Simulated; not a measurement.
# AcPb (CuAu-type structure)

Method: PBEsol, scalar-relativistic; no spin polarisation; PAW, 600 eV, Γ-centred 8×8×8 mesh, 0.05 eV Gaussian smearing. The datasets are the program's generated set soft_2.

Space group P4/mmm (No. 123). a = 3.795 Å, b = 3.795 Å, c = 4.679 Å, α = 90.00°, β = 90.00°, γ = 90.00°
```json
{"atom": "Ac", "site": "1a", "symmetry": "4/mmm", "x": "0.0000", "y": "0.0000", "z": "0.0000"}
{"atom": "Pb", "site": "1d", "symmetry": "4/mmm", "x": "0.5000", "y": "0.5000", "z": "0.5000"}
```

The cell came from substitution into a structure type; no database entry of this phase was matched, which doesn't show that none exists.

Which orbitals carry the states at the Fermi level, and how many states are there?

Within 0.1 eV of it: Ac 6d 62 %, Pb 6p 24 % (shares among the projected shells; no valence p shell of Ac is among them). The density of states at the Fermi level is about 1.8 states/eV per cell, averaged over 0.3 eV.

Density of states (tetrahedra, averaged over 0.5 eV; states/eV per cell of 2 atoms; energy in eV from the Fermi level):

| E (eV) | DOS |
| --- | --- |
| -4.10 | 0.03 |
| -3.60 | 0.25 |
| -3.10 | 0.59 |
| -2.60 | 1.75 |
| -2.10 | 1.79 |
| -1.60 | 1.44 |
| -1.10 | 1.73 |
| -0.60 | 1.33 |
| -0.10 | 1.74 |
| 0.40 | 1.39 |
| 0.90 | 1.78 |
| 1.40 | 2.00 |
| 1.90 | 1.95 |
| 2.40 | 2.08 |
| 2.90 | 2.64 |
| 3.40 | 2.66 |
| 3.90 | 4.05 |

The calculation's cell holds 35 valence electrons, an odd number. Without magnetic order each band takes two, so one stays part-filled and the crystal must be a metal.

Scalar-relativistic only: spin–orbit splittings of the heavy atoms' levels are missing.

The PBEsol single point behind this (2 atoms in its input) took 16 s (wall time) on 4 threads (processor not recorded). The program was a development build.
